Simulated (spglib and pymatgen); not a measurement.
Space group Im-3m (No. 229); a = 2.5062 Å, b = 2.5062 Å, c = 2.5062 Å, α = 90.00°, β = 90.00°, γ = 90.00°

```json
[
 {"atom": "Be", "site": "2a", "symmetry": "m-3m", "x": "0.0000", "y": "0.0000", "z": "0.0000"}
]
```

Task: List all atoms of the conventional cell.

Result: 2 atoms, in fractional coordinates:

```json
[
 {"atom": "Be", "x": "0.0000", "y": "0.0000", "z": "0.0000"},
 {"atom": "Be", "x": "0.5000", "y": "0.5000", "z": "0.5000"}
]
```

Coordinates from mp-20 of the Materials Project (computed, not measured). Worked out with spglib and pymatgen to 0.01 Å.
